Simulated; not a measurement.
# Mg3CdTe4: phonons across the zone

Theory: DFT PBE, scalar-relativistic, plane waves, PAW. Cutoff 420 eV, 12×12×4 k-points (Γ-centred), fixed occupations. No spin polarisation. Phonons by linear response, acoustic sum rule imposed.

Equilibrium structure at this level:
```
CELL_PARAMETERS angstrom
4.26807 0.00000 0.00000
-2.13403 3.69626 0.00000
0.00000 0.00000 13.85429
ATOMIC_POSITIONS crystal
Mg 0.00000 0.00000 0.00000
Mg 0.00000 0.00000 0.75221
Mg 0.00000 0.00000 0.24779
Cd 0.00000 0.00000 0.50000
Te 0.33333 0.66667 0.87641
Te 0.33333 0.66667 0.36979
Te 0.66667 0.33333 0.12359
Te 0.66667 0.33333 0.63021
```

It was reached by relaxing an invented guess, and it needn't be the stable form of this composition. Spin–orbit coupling is left out, which matters for heavy elements. The q mesh is coarse, so values between its points are rough.

Force constants from linear response on a 2×2×1 q mesh.

Path: Γ–M–K–Γ–A–L–H–A | L–M | H–K. Only the points of the 2×2×1 mesh were computed; the rest is interpolation, which is rough on so few points. On the mesh no mode is imaginary. Distance along the path (Å⁻¹), then the branches (cm⁻¹, negative for imaginary):
```
0.000  0 0 0 37 39 40 40 77 77 83 86 86 87 102 115 144 145 162 162 165 186 229 254 281
0.212  10 17 35 40 43 46 47 79 79 84 87 89 96 101 112 146 151 161 163 164 186 226 242 270
0.425  21 32 48 48 51 59 70 79 83 86 90 98 99 101 113 149 158 158 162 163 188 208 223 252
0.637  31 42 55 58 59 68 75 75 76 92 92 98 106 108 113 153 154 156 162 167 180 192 200 245
0.850  36 47 58 62 65 67 70 73 73 89 94 99 103 111 117 153 154 154 163 169 175 184 196 244
0.973  42 45 56 62 66 71 72 73 75 91 93 100 102 111 116 153 155 156 164 168 174 185 194 240
1.095  38 52 57 63 66 71 72 79 80 91 94 100 102 108 115 153 158 161 168 168 174 187 189 229
1.218  31 57 59 66 67 70 74 83 83 94 97 98 104 105 114 152 160 163 170 172 177 182 191 212
1.341  28 59 59 67 67 68 80 80 80 98 98 98 104 104 114 152 162 162 172 175 175 188 188 202
1.586  38 52 59 59 68 68 73 76 88 95 95 98 99 109 110 153 159 162 166 167 179 184 210 215
1.831  34 36 47 51 59 62 74 75 86 88 91 96 99 105 110 152 158 160 162 162 188 200 225 238
2.077  13 20 39 40 46 48 49 78 80 84 88 90 97 100 112 146 152 161 163 164 186 225 239 267
2.322  0 0 0 37 39 40 40 77 77 83 86 86 87 102 115 144 145 162 162 165 186 229 254 281
2.350  2 2 6 36 36 42 42 77 77 79 87 87 89 115 134 144 144 162 162 165 165 235 254 281
2.407  6 6 18 30 30 47 47 71 75 75 88 88 95 114 134 144 144 161 161 166 166 234 254 281
2.464  11 11 25 25 30 52 52 62 71 71 89 89 100 112 134 145 145 161 161 166 166 234 255 281
2.521  15 15 21 21 41 53 56 56 68 68 89 89 104 109 134 145 145 160 160 166 166 234 255 281
2.655  18 20 20 21 47 50 58 61 67 68 90 91 105 108 123 146 146 160 160 166 180 228 252 278
2.868  25 31 31 33 58 62 67 70 74 75 90 98 103 109 110 148 152 159 159 164 201 208 234 259
3.080  32 40 46 52 62 64 68 77 83 91 93 94 105 107 112 151 154 158 160 162 188 200 213 245
3.292  37 48 59 59 63 68 71 74 79 92 92 96 103 104 120 150 153 158 160 167 175 187 204 242
3.460  39 49 59 62 63 72 72 74 75 91 92 95 102 104 121 150 154 158 161 168 173 185 203 240
3.583  44 47 60 61 70 70 74 75 77 90 93 100 100 104 120 150 156 160 164 168 174 186 198 233
3.705  37 53 60 65 68 72 75 78 80 91 96 99 102 104 117 150 159 162 169 171 174 189 190 219
3.828  33 56 59 64 73 73 75 77 82 94 95 102 105 106 114 150 162 163 173 174 179 182 191 204
4.012  34 55 58 67 69 71 76 78 82 93 94 101 104 105 114 150 161 162 170 174 178 182 198 206
4.258  40 46 53 55 58 66 79 82 84 89 96 96 100 107 109 152 156 157 163 164 189 194 216 224
4.503  30 33 36 37 58 61 69 76 77 77 91 100 102 107 109 149 154 158 159 163 202 205 230 252
4.748  19 20 21 22 48 50 58 62 67 68 90 92 105 108 121 146 147 160 160 166 183 226 250 277
4.871  38 50 59 62 62 72 72 74 75 92 92 93 102 104 122 150 154 158 160 168 173 185 204 242
4.928  37 49 59 62 62 70 73 74 74 91 93 94 102 105 121 150 154 157 161 168 174 184 203 242
4.984  37 48 58 62 63 69 72 73 74 90 93 97 102 108 120 152 154 156 162 168 175 184 200 243
5.041  36 47 58 62 65 68 70 73 74 90 93 99 103 110 118 153 154 155 162 168 175 184 197 244
5.098  36 47 58 62 65 67 70 73 73 89 94 99 103 111 117 153 154 154 163 169 175 184 196 244
5.126  32 58 58 63 73 73 76 76 81 95 95 101 106 106 113 150 163 163 175 175 175 187 187 202
5.183  31 58 58 65 71 71 78 78 81 96 96 100 105 105 114 150 162 162 174 175 175 188 188 202
5.239  30 58 58 67 69 69 79 79 81 97 97 99 105 105 114 151 162 162 173 175 175 188 188 202
5.296  28 59 59 68 68 68 80 80 80 98 98 99 104 104 114 152 162 162 172 175 175 188 188 202
```

The PBE phonon run behind this took 38 min of wall time on 4 threads of Intel Xeon 6975P-C (Granite Rapids), with a peak memory of 6.9 GiB. Launch command: `dft run input.yaml --threads 4 --pin off --max-ram 8192MiB --backend cpu --events-out ev --progress --plain --runs-dir out`. The host was shared, so the time is rough. The program was a development build.
